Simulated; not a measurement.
**Which starts lead to the lowest Hf2ScO2 cell?**

All numbers below come from DFT PBE, scalar-relativistic, plane waves, PAW. The screen uses 420 eV, coarse Γ-centred meshes (up to 0.6 Å⁻¹ on the start cell), Gaussian smearing of 0.2 eV, tolerances of 0.08 eV/Å and 0.8 GPa and 16 steps at most, with the symmetry of each start kept. No spin polarisation. Energies are free energies per atom, good to about 0.1 eV/atom between metallic cells, end volumes are rough, and groups of ends are read at 0.1 Å.

The candidates are structure types from databases with the species swapped, cells proposed by chemical analogy and random cells on Wyckoff sites, with guessed sizes.

```tsv
#	made from	sites	V start (Å³/atom)
1	proposed by analogy (P-3m1)	Hf 2d; Sc 1a; O 2d	14.4
2	random sites (P6/mmm)	Hf 2d; Sc 1b; O 2e	14.6
3	random sites (Pmm2)	Hf 1a, 1a; Sc 1b; O 1d, 1a	15.2
4	PrAs2Rh2 cell (P4/nmm)	Hf 2a, 2c; Sc 2c; O 2b, 2c	13.3
5	PrCo2P2 cell (I4/mmm)	Hf 4d; Sc 2a; O 4e	12.8
6	random sites (P-1)	Hf 1g, 1e; Sc 1b; O 1d, 1h	17.3
7	random sites (I-4m2)	Hf 4e; Sc 2b; O 2c, 2a	16.9
8	proposed by analogy (P-3m1)	Hf 2d; Sc 1a; O 2d	14.4
9	Bi2TeO2 cell (Fmm2)	Hf 8c; Sc 4a; O 8b	13.4
10	YSi2Ir2 cell (P4/nmm)	Hf 2b, 2c; Sc 2c; O 2a, 2c	14.8
11	random sites (Pmmm)	Hf 1b, 1g; Sc 1f; O 2m	17.2
12	LaMg2Si2 cell (P4/mmm)	Hf 2e; Sc 1a; O 2h	17.2
13	proposed by analogy (Immm)	Hf 4i; Sc 2a; O 4j	14.4
14	proposed by analogy (P6_3/mmc)	Hf 4f; Sc 2c; O 4e	14.4
15	random sites (Cmmm)	Hf 4j; Sc 2d; O 4k	15.0
16	Nd2CdPd2 cell (P4/mbm)	Hf 4h; Sc 2a; O 4g	16.2
17	random sites (P4/mmm)	Hf 2g; Sc 1c; O 2g	16.4
18	random sites (I4/mmm)	Hf 4c; Sc 2b; O 4e	16.7
19	SrAs2Rh2 cell (C2/m)	Hf 4i; Sc 2a; O 4h	14.4
20	Sc2SO2 cell (P6_3/mmc)	Hf 4f; Sc 2b; O 4f	13.1
21	random sites (I-4m2)	Hf 4f; Sc 2b; O 2a, 2d	15.6
22	random sites (Pnnm)	Hf 4g; Sc 2c; O 2d, 2b	17.9
23	Na2ZrN2 cell (P-3m1)	Hf 2d; Sc 1a; O 2d	16.8
24	SmSi2Ni2 cell (I4/mmm)	Hf 4e; Sc 2a; O 4d	14.9
25	AlCr2B2 cell (Cmmm)	Hf 4j; Sc 2a; O 4i	13.0
26	random sites (C2/m)	Hf 2b, 2c; Sc 2a; O 4h	16.1
27	random sites (I-4m2)	Hf 2d, 2b; Sc 2a; O 4f	18.5
28	random sites (P4mm)	Hf 2c; Sc 1b; O 2c	17.8
29	Ba2ZnN2 cell (I4/mmm)	Hf 4e; Sc 2a; O 4e	15.9
30	proposed by analogy (I4/mmm)	Hf 4e; Sc 2a; O 4e	14.4
31	random sites (P-6m2)	Hf 3j, 1c; Sc 2g; O 2i, 2h	15.1
32	random sites (Immm)	Hf 4i; Sc 2b; O 4i	18.2
33	random sites (P3m1)	Hf 1a, 1b; Sc 1b; O 1a, 1b	14.7
34	random sites (Amm2)	Hf 4d; Sc 2a; O 4c	18.2
35	proposed by analogy (I4/mmm)	Hf 4e; Sc 2a; O 4d	14.4
```

Problem. What does the screen give?

Solution. The lowest end has space group P6_3/mmc (No. 194) and 13.9 Å³/atom; only candidate 14 reaches it. The lowest start before relaxing, candidate 1, ends close behind. 1 other end lies within 0.1 eV/atom of it, so the top isn't resolved yet.

| # | E start (eV/atom) | E end (eV/atom) | end group | V end (Å³/atom) | finished | same end as |
| --- | --- | --- | --- | --- | --- | --- |
| 14 | 0.04 | 0.00 | P6_3/mmc | 13.9 | yes | - |
| 23 | 0.40 | 0.02 | P-3m1 | 13.9 | yes | - |
| 1 | 0.04 | 0.02 | P-3m1 | 13.9 | yes | 23 |
| 13 | 0.20 | 0.18 | Immm | 14.1 | yes | - |
| 30 | 0.39 | 0.27 | I4/mmm | 14.9 | yes | - |
| 29 | 1.60 | 0.29 | I4/mmm | 14.3 | stopped early | 30 |
| 28 | 1.13 | 0.31 | P4/mmm | 17.2 | yes | - |
| 25 | 1.24 | 0.35 | Cmmm | 15.3 | yes | - |
| 35 | 0.67 | 0.35 | I4/mmm | 18.0 | yes | - |
| 19 | 0.74 | 0.35 | I4/mmm | 18.0 | yes | 35 |
| 9 | 0.91 | 0.35 | I4/mmm | 18.0 | yes | 35 |
| 8 | 0.85 | 0.37 | P-3m1 | 17.8 | yes | - |
| 20 | 1.35 | 0.37 | P6_3/mmc | 17.3 | stopped early | - |
| 24 | 0.88 | 0.43 | I4/mmm | 17.2 | stopped early | - |
| 33 | 3.18 | 0.45 | P3m1 | 19.1 | stopped early | - |
| 22 | 1.62 | 0.49 | I4/mmm | 15.7 | stopped early | - |
| 7 | 7.00 | 0.49 | I-4m2 | 16.8 | stopped early | - |
| 27 | 1.16 | 0.53 | I-4m2 | 18.2 | stopped early | - |
| 10 | 1.12 | 0.56 | P4/nmm | 14.5 | stopped early | - |
| 4 | 1.21 | 0.56 | P4/nmm | 14.5 | stopped early | 10 |
| 5 | 1.68 | 0.60 | I4/mmm | 18.2 | yes | - |
| 11 | 3.07 | 0.80 | Pmmm | 16.4 | yes | - |
| 32 | 6.36 | 0.82 | Immm | 17.8 | stopped early | - |
| 3 | 2.62 | 0.87 | Pmm2 | 17.4 | yes | - |
| 16 | 1.22 | 0.98 | P4/mbm | 13.6 | yes | - |
| 12 | 1.51 | 1.10 | P4/mmm | 16.6 | yes | - |
| 6 | 1.58 | 1.30 | P-1 | 16.1 | yes | - |
| 34 | 5.35 | 1.44 | Amm2 | 23.2 | stopped early | - |
| 17 | 5.62 | 1.59 | P4/mmm | 25.1 | stopped early | - |
| 21 | 4.37 | 1.76 | I-4m2 | 20.2 | yes | - |
| 26 | 2.00 | 1.90 | C2/m | 17.9 | yes | - |
| 31 | 4.53 | 1.99 | P-6m2 | 29.4 | yes | - |
| 18 | 2.40 | 2.14 | I4/mmm | 17.3 | yes | - |
| 15 | 6.18 | 2.68 | Cmmm | 25.9 | yes | - |
| 2 | 7.18 | 2.69 | P6/mmm | 31.3 | yes | - |

Energies count from the lowest end; groups are read at 0.1 Å. Cells stopped early, at the step cap or the time limit, are upper bounds. Ends are matched loosely, so a merged end can be a slightly distorted copy, and ends listed apart can be strained forms of one structure.

These runs have no spin–orbit coupling, which can matter for Hf. A magnetic state wasn't ruled out in cells without spin, among them I4/mmm. The runs shown took about 78 CPU minutes on AMD EPYC 7R43 64-Core Processor (Zen 3), a shared host. Some structure types and database cells were kept out of the candidates from the start, so a known form may be missing.
